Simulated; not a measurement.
MgTe (CsCl type), relaxed and computed with several functionals (plane waves, PAW).

```csv
functional,a (Å),ΔH_f (eV/atom),B₀ by P(V) fit (GPa),"highest Γ mode, no LO–TO term (cm⁻¹)"
LDA,3.634,-0.38,52.1,82
PBEsol,3.668,-0.38,49.7,83
PBE,3.713,-0.34,45.6,60
```

Constructed cells (a structure type filled with these elements, in neither database checked): MgTe, CsCl type. Unstable at this level: MgTe, CsCl type with LDA; MgTe, CsCl type with PBEsol; MgTe, CsCl type with PBE. All cells were relaxed under the symmetry of their starts (and spin orders); stability against distortions was not tested throughout. Scalar-relativistic: spin–orbit coupling is off unless named, which matters more the heavier the elements.

Potentials: the later of the program's two PAW sets.

The program is a plane-wave DFT code.

Formation energies count from the lowest solids of the elements computed at the same level, not from gases.
